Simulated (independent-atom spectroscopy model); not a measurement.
# X-ray reflectivity of Hf / WS₂ / IrO₂ / InP

Model calculation of the specular X-ray reflectivity by Parratt recursion with Névot-Croce roughness and Henke factors; no beam divergence or background; θ is the grazing angle of incidence, not 2θ. Photon energy 10000 eV; layers from the top.

| layer | density (g/cm³) | thickness (nm) | roughness of its top (nm) |
| --- | --- | --- | --- |
| Hf | 11.72 | 45.8 | 0.56 |
| WS₂ | 6.44 | 3.33 | 0.32 |
| IrO₂ | 10.21 | 4.05 | 0.97 |
| InP | 4.81 | substrate | 0.25 |

(θ (°), log₁₀ R): (0.060, -0.03), (0.070, -0.03), (0.080, -0.03), (0.090, -0.04), (0.100, -0.04), (0.110, -0.05), (0.120, -0.05), (0.130, -0.06), (0.140, -0.06), (0.150, -0.07), (0.160, -0.07), (0.170, -0.08), (0.180, -0.09), (0.190, -0.09), (0.200, -0.10), (0.210, -0.11), (0.220, -0.12), (0.230, -0.13), (0.240, -0.14), (0.250, -0.15), (0.260, -0.17), (0.270, -0.18), (0.280, -0.20), (0.290, -0.23), (0.300, -0.26), (0.310, -0.30), (0.320, -0.35), (0.330, -0.42), (0.340, -0.51), (0.350, -0.62), (0.360, -0.73), (0.370, -0.84), (0.380, -0.93), (0.390, -1.00), (0.400, -1.08), (0.410, -1.20), (0.420, -1.28), (0.430, -1.29), (0.440, -1.32), (0.450, -1.44), (0.460, -1.60), (0.470, -1.64), (0.480, -1.55), (0.490, -1.54), (0.500, -1.67), (0.510, -1.90), (0.520, -2.00), (0.530, -1.85), (0.540, -1.75), (0.550, -1.80)

The reflectivity stays below one half from 0.32° on. Away from its ends the grid shows 2 minima deeper than 0.02 in log₁₀ R, and log₁₀ R is -1.8 at 0.55°.
